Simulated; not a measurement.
# GaS2 and its competing phases

The calculation used an electronic-structure code, DFT PBE, scalar-relativistic, plane waves, PAW. All cells share a 420 eV cutoff and Γ-centred k meshes spaced at most about 0.3 Å⁻¹ (about 0.25 or finer for metals, 2π included). No spin polarisation.

The zero of energy is the elements' standard structures at the same level; no fitted shifts are applied.

Temperature and zero-point effects are left out. In GaS2 P4/mmm an odd number of electrons in the primitive cell allows no gap without spin; a larger cell or a magnetic state could open one. The reference form of S is held partly by dispersion forces, which this level lacks.

The competitors are the elements and 2 reference phases of this chemical system (from databases or known types: Ga2S3, GaS), relaxed at the same level; other known phases may be missing.

The candidate was reached from: Ga2Cu type (P4/mmm).

```xyz
3
Lattice="3.6437 0.0000 0.0000 0.0000 3.6437 0.0000 0.0000 0.0000 4.8519" Properties=species:S:1:pos:R:3 pbc="T T T"
Ga    0.0000    0.0000    0.0000
S     1.8219    1.8219    1.4192
S     1.8219    1.8219    3.4327
```

The lowest competing mixture at this composition:

```csv
phase,space group,source,share of atoms,ΔE_f (eV/atom)
S,-,element,0.1667,-0.0011
Ga2S3,Cc (No. 9),COD,0.8333,-0.671
```

The lowest database cell of S (-0.0011) lies slightly below the reference, hence the non-zero entry.

**Question.** What are the hull's energy here, the candidate's formation energy and its margin?

**Answer.** The hull lies at -0.559 eV/atom, the weighted sum of the last column. The candidate has 0.031 eV/atom, which is 0.59 eV/atom above it. The candidate matches no cell in the subsets of the Crystallography Open Database and the Materials Project at hand. A phase this far over the hull is unlikely to be made. It holds S–S pairs (shortest 2.01 Å).
